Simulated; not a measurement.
Task: Monolayer NbN₄Si₂ (MA2Z4 (prismatic core, outer Z over the empty site)-type, P-6m2 in the vacuum cell, 7 atoms) is relaxed with the unnamed program at the PBE level (PAW). What in-plane lattice and thickness result?

Result: a = 2.966 Å; 7.01 Å between the outermost nuclei.

Electronic character: metallic. Work function: 5.64 eV. Magnetic order: ferromagnetic. Net moment: 0.06 μB per atom.

The layer was typed in or built on a layer type; whether it exists free-standing was not checked. The cell was relaxed with PBE under the symmetry of its start; whether a distortion lowers the energy is not shown. The final state is ferromagnetic, the only order run, not a proven ground state. The cell computed holds one magnetic atom, so no antiferromagnetic order was within reach. No Hubbard U is applied.

Potentials: the later of the program's two PAW sets.
